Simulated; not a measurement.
Input file for the program:

Input:
```yaml
crystal:
  lattice:
    - [5.7479553982, 0.0, 0.0]
    - [-2.8739776991, 4.9778753946, 0.0]
    - [0.0, 0.0, 4.6308147026]
  atoms:
    - { symbol: Ti, position: [0.8298001325, 0.659600265, 0.25] }
    - { symbol: Ti, position: [0.1701998675, 0.8298001325, 0.75] }
    - { symbol: Ti, position: [0.340399735, 0.1701998675, 0.25] }
    - { symbol: Ti, position: [0.1701998675, 0.340399735, 0.75] }
    - { symbol: Ti, position: [0.8298001325, 0.1701998675, 0.25] }
    - { symbol: Ti, position: [0.659600265, 0.8298001325, 0.75] }
    - { symbol: Al, position: [0.3333333333, 0.6666666667, 0.25] }
    - { symbol: Al, position: [0.6666666667, 0.3333333333, 0.75] }
kpoints:
  mp_grid: { grid: [8, 8, 9] }
hamiltonian:
  xc: r2scan
  pseudopotentials: { kind: paw }
scf:
  occupations: { method: gaussian, width: 0.1 }
relax:
  f_tol: 0.01
  max_steps: 60
  cell: { stress_tol: 0.015 }
output: { eigenvalues: true }
```

Output (shortened):

```
Pseudopotential: Ti, paw, valence charge 12
Pseudopotential: Al, paw, valence charge 3
Functional definition: r2SCAN
Crystal: 8 atoms, lattice volume = 132.500 Å³
Basis set: ecut = 500 eV, 3389 PW (Γ), exchange–correlation on 180×180×144 points (64 copies of the dense FFT grid, shifted against one another)
Bands: 47, of which v1, the nominal top of the filled ones, is band 39 counted from 1 (38 counted from 0)
Symmetry: 24 space group operations
Space group: P63/mmc (ITA 194), of the structure as read, at distance tolerance 5.1e-5 Å
k-points: 50 of 576
SCF iter   1: F=—  HF=-16109.369507 eV  |F-HF|=—  |Δ(HF+E_count)|=         —  Δρ=1.52e-2  dr2=2.82e-1  dr2_τ=6.75e-2  ethr=1.77e-3  ⟨swp⟩=7.1  Hψ=9745  notcnv=0
preconditioner: auto → Kerker (q_TF=auto, 2.498 Å⁻¹)
SCF iter   2: F=—  HF=-16109.515306 eV  |F-HF|=—  |Δ(HF+E_count)|=   1.46e-1  Δρ=5.33e-3  dr2=2.90e-2  dr2_τ=3.02e-3  ethr=3.61e-4  ⟨swp⟩=2.2  Hψ=4715  notcnv=0  defer=104
SCF iter   3: F=—  HF=-16109.518136 eV  |F-HF|=—  |Δ(HF+E_count)|=   2.83e-3  Δρ=2.42e-3  dr2=5.24e-3  dr2_τ=4.17e-4  ethr=3.72e-5  ⟨swp⟩=2.0  Hψ=2829  notcnv=0  defer=104
SCF iter   4: F=—  HF=-16109.520846 eV  |F-HF|=—  |Δ(HF+E_count)|=   2.71e-3  Δρ=4.42e-4  dr2=2.43e-4  dr2_τ=7.62e-6  ethr=6.72e-6  ⟨swp⟩=2.1  Hψ=3089  notcnv=0  defer=104
SCF iter   5: F=—  HF=-16109.520897 eV  |F-HF|=—  |Δ(HF+E_count)|=   5.04e-5  Δρ=7.81e-5  dr2=4.90e-6  dr2_τ=3.90e-7  ethr=3.12e-7  ⟨swp⟩=2.0  Hψ=3002  notcnv=0  defer=104
SCF iter   6: F=—  HF=-16109.520869 eV  |F-HF|=—  |Δ(HF+E_count)|=   2.74e-5  Δρ=1.75e-5  dr2=4.06e-7  dr2_τ=1.61e-8  ethr=6.29e-9  ⟨swp⟩=2.1  Hψ=3191  notcnv=0  defer=104
SCF iter   7: F=-16109.520870 eV  HF=-16109.520870 eV  |F-HF|=1.82e-8  |Δ(HF+E_count)|=   1.43e-7  Δρ=5.24e-6  dr2=4.91e-8  dr2_τ=1.79e-9  ethr=1.28e-10  ⟨swp⟩=11.0  Hψ=9100  notcnv=0
SCF 1 converged in 7 iterations: F = -16109.520870 eV  dr2 = 4.91e-8
relax step   1: F+E_penalty+E_count = -16109.52086954 eV  Δ(F+E_penalty+E_count) = +0.000e0 eV  max|allowed force component| = 4.691e-3 eV/Å  Δτ_max = 0.0000 Å  P = -0.038 GPa  Ω = 132.500 Å³  (7 SCF iters, dr2 threshold 1.00e-7 eV, accepted)
Crystal: 8 atoms, lattice volume = 132.399 Å³
iter 1 solved again at ethr=6.88e-8 eV; its pass at ethr=3.10e-3 eV (dr2=5.37e-5 eV) is discarded
SCF iter   1: F=—  HF=-16109.520750 eV  |F-HF|=—  |Δ(HF+E_count)|=         —  Δρ=1.32e-4  dr2=5.22e-5  dr2_τ=2.47e-4  ethr=6.88e-8  ⟨swp⟩=2.7  Hψ=11015  notcnv=0
preconditioner: auto → Kerker (q_TF=auto, 2.498 Å⁻¹)
SCF iter   2: F=—  HF=-16109.520945 eV  |F-HF|=—  |Δ(HF+E_count)|=   1.94e-4  Δρ=6.30e-5  dr2=1.54e-5  dr2_τ=2.18e-7  ethr=6.69e-8  ⟨swp⟩=2.0  Hψ=4064  notcnv=0
SCF iter   3: F=—  HF=-16109.520931 eV  |F-HF|=—  |Δ(HF+E_count)|=   1.33e-5  Δρ=2.39e-5  dr2=2.01e-6  dr2_τ=3.82e-8  ethr=1.97e-8  ⟨swp⟩=2.0  Hψ=3009  notcnv=0
SCF iter   4: F=—  HF=-16109.520909 eV  |F-HF|=—  |Δ(HF+E_count)|=   2.29e-5  Δρ=9.33e-6  dr2=1.87e-7  dr2_τ=3.46e-9  ethr=2.58e-9  ⟨swp⟩=2.0  Hψ=3031  notcnv=0
SCF iter   5: F=—  HF=-16109.520909 eV  |F-HF|=—  |Δ(HF+E_count)|=   1.78e-8  Δρ=3.34e-6  dr2=9.89e-9  dr2_τ=8.48e-10  ethr=2.40e-10  ⟨swp⟩=2.0  Hψ=3091  notcnv=0
SCF iter   6: F=-16109.520909 eV  HF=-16109.520909 eV  |F-HF|=5.60e-10  |Δ(HF+E_count)|=   3.53e-9  Δρ=8.95e-7  dr2=1.02e-9  dr2_τ=9.62e-11  ethr=7.42e-12  ⟨swp⟩=4.0  Hψ=7159  notcnv=0
SCF 2 converged in 6 iterations: F = -16109.520909 eV  dr2 = 1.02e-9
relax step   2: F+E_penalty+E_count = -16109.52090859 eV  Δ(F+E_penalty+E_count) = -3.905e-5 eV  max|allowed force component| = 5.369e-3 eV/Å  Δτ_max = 0.0008 Å  P = +0.054 GPa  Ω = 132.399 Å³  energy of the carried Pulay correction = +4.528e-5 eV  (6 SCF …
Crystal: 8 atoms, lattice volume = 132.459 Å³
iter 1 solved again at ethr=2.23e-8 eV; its pass at ethr=3.10e-3 eV (dr2=1.74e-5 eV) is discarded
SCF iter   1: F=—  HF=-16109.520869 eV  |F-HF|=—  |Δ(HF+E_count)|=         —  Δρ=7.47e-5  dr2=1.68e-5  dr2_τ=7.85e-5  ethr=2.23e-8  ⟨swp⟩=2.7  Hψ=11074  notcnv=0
preconditioner: auto → Kerker (q_TF=auto, 2.498 Å⁻¹)
SCF iter   2: F=—  HF=-16109.520937 eV  |F-HF|=—  |Δ(HF+E_count)|=   6.78e-5  Δρ=3.60e-5  dr2=5.00e-6  dr2_τ=7.03e-8  ethr=2.16e-8  ⟨swp⟩=2.0  Hψ=4081  notcnv=0
SCF iter   3: F=—  HF=-16109.520898 eV  |F-HF|=—  |Δ(HF+E_count)|=   3.86e-5  Δρ=1.37e-5  dr2=6.71e-7  dr2_τ=1.36e-8  ethr=6.41e-9  ⟨swp⟩=2.0  Hψ=3008  notcnv=0
SCF iter   4: F=—  HF=-16109.520898 eV  |F-HF|=—  |Δ(HF+E_count)|=   1.58e-7  Δρ=5.34e-6  dr2=6.20e-8  dr2_τ=1.14e-9  ethr=8.60e-10  ⟨swp⟩=2.0  Hψ=3025  notcnv=0
SCF iter   5: F=—  HF=-16109.520898 eV  |F-HF|=—  |Δ(HF+E_count)|=   6.25e-9  Δρ=2.10e-6  dr2=4.24e-9  dr2_τ=3.20e-10  ethr=7.96e-11  ⟨swp⟩=2.0  Hψ=3080  notcnv=0
SCF iter   6: F=—  HF=-16109.520898 eV  |F-HF|=—  |Δ(HF+E_count)|=   1.10e-9  Δρ=5.18e-7  dr2=3.36e-10  dr2_τ=3.09e-11  ethr=5.44e-12  ⟨swp⟩=2.5  Hψ=4151  notcnv=0
SCF iter   7: F=—  HF=-16109.520898 eV  |F-HF|=—  |Δ(HF+E_count)|=  2.18e-11  Δρ=1.61e-7  dr2=5.72e-11  dr2_τ=6.14e-13  ethr=1.00e-12  ⟨swp⟩=2.2  Hψ=3070  notcnv=0
SCF iter   8: F=-16109.520898 eV  HF=-16109.520898 eV  |F-HF|=0.00e0  |Δ(HF+E_count)|=  5.46e-12  Δρ=4.42e-8  dr2=3.80e-12  dr2_τ=5.34e-14  ethr=1.00e-12  ⟨swp⟩=4.0  Hψ=9208  notcnv=0
SCF 3 converged in 8 iterations: F = -16109.520898 eV  dr2 = 3.80e-12
relax step   3: F+E_penalty+E_count = -16109.52089825 eV  Δ(F+E_penalty+E_count) = -2.871e-5 eV  max|allowed force component| = 3.197e-4 eV/Å  Δτ_max = 0.0003 Å  P = -0.001 GPa  Ω = 132.459 Å³  energy of the carried Pulay correction = +1.828e-5 eV  (8 SCF iters, accepted)
Crystal: 8 atoms, lattice volume = 132.459 Å³
iter 1 solved again at ethr=6.98e-7 eV; its pass at ethr=3.10e-3 eV (dr2=5.45e-4 eV) is discarded
SCF iter   1: F=—  HF=-16109.520898 eV  |F-HF|=—  |Δ(HF+E_count)|=         —  Δρ=1.25e-6  dr2=8.42e-10  dr2_τ=2.08e-9  ethr=6.98e-7  ⟨swp⟩=3.1  Hψ=14758  notcnv=0
preconditioner: auto → Kerker (q_TF=auto, 2.498 Å⁻¹)
SCF iter   2: F=—  HF=-16109.520869 eV  |F-HF|=—  |Δ(HF+E_count)|=   2.87e-5  Δρ=7.67e-7  dr2=5.07e-10  dr2_τ=1.36e-10  ethr=1.08e-12  ⟨swp⟩=4.0  Hψ=5855  notcnv=0
SCF iter   3: F=—  HF=-16109.520869 eV  |F-HF|=—  |Δ(HF+E_count)|=  2.55e-11  Δρ=5.19e-7  dr2=1.86e-10  dr2_τ=5.29e-11  ethr=1.00e-12  ⟨swp⟩=1.0  Hψ=2350  notcnv=0
SCF iter   4: F=-16109.520869 eV  HF=-16109.520869 eV  |F-HF|=3.64e-12  |Δ(HF+E_count)|=  2.91e-11  Δρ=5.57e-8  dr2=3.24e-12  dr2_τ=6.05e-13  ethr=1.00e-12  ⟨swp⟩=7.8  Hψ=10686  notcnv=0
SCF 4 converged in 4 iterations: F = -16109.520869 eV  dr2 = 3.24e-12
relax step   4: F+E_penalty+E_count = -16109.52086905 eV  Δ(F+E_penalty+E_count) = +2.920e-5 eV  max|allowed force component| = 3.200e-4 eV/Å  Δτ_max = 0.0000 Å  P = -0.001 GPa  Ω = 132.459 Å³  stress off target by 2.75e-3 GPa  SCF on the basis re-selected at …
basis re-selected at this cell: Δ(F+E_penalty+E_count) = +2.920e-5 eV, ΔP =  0.000 GPa vs the last step
the relaxation is at rest under the 24 symmetry operations that the run kept from its start: a minimum is not shown …
SCF converged after 4 iterations
Stability not checked: this state was not tested for a lower state beside it, because too few of the mixer's solves of this state at the end of the SCF gave a …
Free energy (F): -16109.520869 eV
Harris-Foulkes:  -16109.520869 eV  (|F-HF|=3.64e-12)
Internal energy: -16109.503057 eV  (E = F + TS)
E sigma→0 (E₀):  -16109.511963 eV
Entropy (-TS):   -0.017812 eV (-2.226 meV/atom)
Fermi energy:    12.243939 eV
--- Per-component energies (eV) ---
  E_band       = -1045.322712
  E_kinetic    = 1684.974017
  E_local      = -5565.686792  (includes V_loc(G=0)·N_el)
  E_nonlocal   = 65.195113
  E_hartree    = 2331.797148
  E_xc         = -632.547414
  E_vxc        = -861.017732  (∫ρ·V_xc dr)
  E_paw        = -7288.132500  (= ΣΔE_a)
  E_vpaw       = -1089.479286  (= ΣTr[D̂ρ^β])
  E_aug_tail   = 0.000554  (compensation charges beyond the density's cutoff)
  E_vtau       = 57.097291  (kinetic-family band-sum trace: ∫τ·v_τ [+ j·A + Jᵃ·Aᵃ] dr)
  E_ewald      = -6703.462224
  E_core_change = -1.640959  (= ΣΔE_core)
  E_smearing   = -0.017812  (= −TS)
  E_closure    = 0.000000  (closes the sum)
  Σ components = -16109.520869   (vs F -16109.520869, Δ=0.00e0)
  [band-id]    e_kinetic+e_local+e_nonlocal+2·e_hartree+e_vxc+e_vpaw+e_augmentation_tail+e_vtau = -1045.322540   (vs E_band -1045.322712, Δ=1.72e-4)
--- Forces (eV/Å), atoms counted from 1 ---
  atom   1  Ti     0.00000000     0.00032000     0.00000000
  atom   2  Ti    -0.00027713     0.00016000     0.00000000
  atom   3  Ti    -0.00027713    -0.00016000     0.00000000
  atom   4  Ti     0.00000000    -0.00032000     0.00000000
  atom   5  Ti     0.00027713    -0.00016000     0.00000000
  atom   6  Ti     0.00027713     0.00016000     0.00000000
  atom   7  Al     0.00000000     0.00000000     0.00000000
  atom   8  Al     0.00000000     0.00000000     0.00000000
  max |Σ_I F_I| component: 5.51e-18 eV/Å
--- Stress (GPa, compression-positive) ---
        0.000142       0.000000       0.000000
        0.000000       0.000142       0.000000
        0.000000       0.000000      -0.002752
  P = ⅓ Tr σ = -0.0008 GPa (-0.008 kbar)
--- Band table (eV; the first three rows and the last of 50) ---
  k-point 0: bands = ["-46.7326", "-46.6324", "-46.6315", "-46.6315", "-46.5835", "-46.5835", "-22.1914", "-22.1802", "-22.0450", "-22.0328", "-22.0328", "-21.9847", "-21.9847", "-21.9764", "-21.9764", "-21.8285", "-21.7436", "-21.7436", "-21.6791", …
  k-point 1: bands = ["-46.7296", "-46.6354", "-46.6300", "-46.6300", "-46.5849", "-46.5849", "-22.1866", "-22.1789", "-22.0686", "-22.0686", "-22.0390", "-21.9920", "-21.9920", "-21.9394", "-21.9394", "-21.8231", "-21.7366", "-21.7366", "-21.6924", …
  k-point 2: bands = ["-46.7209", "-46.6442", "-46.6259", "-46.6259", "-46.5891", "-46.5891", "-22.1759", "-22.1753", "-22.1063", "-22.1063", "-22.0290", "-22.0290", "-22.0182", "-21.8743", "-21.8743", "-21.8077", "-21.7301", "-21.7242", "-21.7242", …
  k-point 49: bands = ["-46.6564", "-46.6561", "-46.6418", "-46.6270", "-46.6085", "-46.6058", "-22.1140", "-22.1013", "-22.0560", "-22.0406", "-22.0100", "-21.9817", "-21.8907", "-21.8820", "-21.8715", "-21.8634", "-21.7851", "-21.7767", "-21.7050", …
--- Relaxed structure (3 steps of the walk, 2 accepted, 1 SCFs on fresh bases) ---
  F+E_penalty+E_count = -16109.52086905 eV   max|allowed force component| = 3.200e-4 eV/Å   (the final SCF, on the basis selected at the relaxed cell)
  cell:  # Å, volume = 132.4591 Å³
    - [5.747494320509193, 0.0, 0.0]
    - [-2.8737471602545965, 4.977476089667742, 0.0]
    - [0.0, 0.0, 4.630141114716473]
  atoms:
    - { symbol: Ti, position: [0.8298344223530529, 0.6596688447061058, 0.24999999999999997] }
    - { symbol: Ti, position: [0.17016557764694704, 0.8298344223530529, 0.75] }
    - { symbol: Ti, position: [0.3403311552938941, 0.17016557764694704, 0.24999999999999997] }
    - { symbol: Ti, position: [0.17016557764694704, 0.34033115529389407, 0.75] }
    - { symbol: Ti, position: [0.8298344223530528, 0.17016557764694704, 0.24999999999999997] }
    - { symbol: Ti, position: [0.6596688447061059, 0.8298344223530529, 0.75] }
    - { symbol: Al, position: [0.3333333333333333, 0.6666666666666666, 0.24999999999999997] }
    - { symbol: Al, position: [0.6666666666666666, 0.3333333333333333, 0.75] }
```

Cost: around 2.4 core-minutes (rough) on shared cores.

Space group P6_3/mmc. Symmetry was held in the r²SCAN relaxation. No spin polarisation was allowed.

Potentials: the later of the program's two PAW sets.

The program is a plane-wave DFT code.
